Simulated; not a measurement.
MoCl5:
```yaml
crystal:
  lattice:
    - [-6.09945, 0.00000, 0.00000]
    - [-3.02064, 2.68477, 8.43881]
    - [-2.88990, 5.93878, 0.00000]
  atoms:
    - { symbol: Mo, position: [0.89698, 0.71635, 0.99658] }
    - { symbol: Mo, position: [0.10302, 0.28365, 0.00342] }
    - { symbol: Cl, position: [0.74936, 0.45564, 0.23715] }
    - { symbol: Cl, position: [0.25064, 0.54436, 0.76285] }
    - { symbol: Cl, position: [0.87361, 0.35682, 0.77440] }
    - { symbol: Cl, position: [0.12639, 0.64318, 0.22560] }
    - { symbol: Cl, position: [0.56447, 0.84110, 0.23462] }
    - { symbol: Cl, position: [0.43553, 0.15890, 0.76538] }
    - { symbol: Cl, position: [0.93726, 0.06359, 0.24515] }
    - { symbol: Cl, position: [0.06274, 0.93641, 0.75485] }
    - { symbol: Cl, position: [0.70156, 0.73827, 0.75903] }
    - { symbol: Cl, position: [0.29844, 0.26173, 0.24097] }
```
The run started spin-polarised and ended ferromagnetic.

Relaxed with r²SCAN+D4.

Give charges and volumes of the independent atoms from Bader basins, plane-wave PAW r²SCAN+D4.



| atom | Bader charge (e) | Bader volume (Å³) |
|---|---|---|
| Mo1 | +2.09 | 11.5 |
| Cl3 | -0.53 | 26.4 |
| Cl5 | -0.38 | 27.9 |
| Cl7 | -0.39 | 29.4 |
| Cl9 | -0.39 | 29.2 |
| Cl11 | -0.39 | 28.3 |

Space group P-1. The first step of the workflow began from a Materials Project structure, measured or hypothetical; the Crystallography Open Database files this formula in space group No. 2, but the cells were not matched. Its standing as an ambient phase is unchecked. The r²SCAN+D4 relaxation kept the symmetry of its start; whether a distortion lowers the energy is not shown. Magnetic state: ferromagnetic, chosen from 2 collinear starts compared on coarse meshes (ties went to the first, and starts can fall back to one state), not a proven ground state. Other orbital occupations within this spin state were not tried. No Hubbard U is applied.

Potentials: the later of the program's two PAW sets.
